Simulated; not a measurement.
Each is relaxed and computed with an electronic-structure code at the r²SCAN level (PAW). Which is the only one with a gap?
A. NbB2, P6/mmm (Nb on 1a, B on 2d)
B. BP, Pm-3n (B on 6c, P on 6d)
C. SrCo2P2, I4/mmm (Sr on 2a, Co on 4d, P on 4e)
D. SmB6, Pm-3m (Sm on 1a, B on 6f)

B, BP, Pm-3n (B on 6c, P on 6d). BP: gap 0.64 eV (indirect); SmB6: metal; SrCo2P2: metal; NbB2: metal. Real SmB6 is a mixed-valent Kondo insulator with a small gap and no magnetic order at ambient pressure; the ferromagnetic metal found here is a miss of this level. Caveat: open 4f shells can settle in a state that is not the lowest. Spin orders computed, not proven ground states: SmB6, Pm-3m (Sm on 1a, B on 6f) ferromagnetic; SrCo2P2, I4/mmm (Sr on 2a, Co on 4d, P on 4e) ferromagnetic. Typed or built starts, not in the databases checked: BP, Pm-3n (B on 6c, P on 6d). Not the usual ambient phase: BP, Pm-3n (B on 6c, P on 6d). Standing as an ambient phase not checked: SmB6, Pm-3m (Sm on 1a, B on 6f); SrCo2P2, I4/mmm (Sr on 2a, Co on 4d, P on 4e); NbB2, P6/mmm (Nb on 1a, B on 2d). All cells were relaxed under the symmetry of their starts (and spin orders); stability against distortions was not tested throughout. Rows with no word on spin ran without spin polarisation. No Hubbard U is applied. Spin–orbit coupling is left out wherever it is not named.

Potentials: the later of the program's two PAW sets.
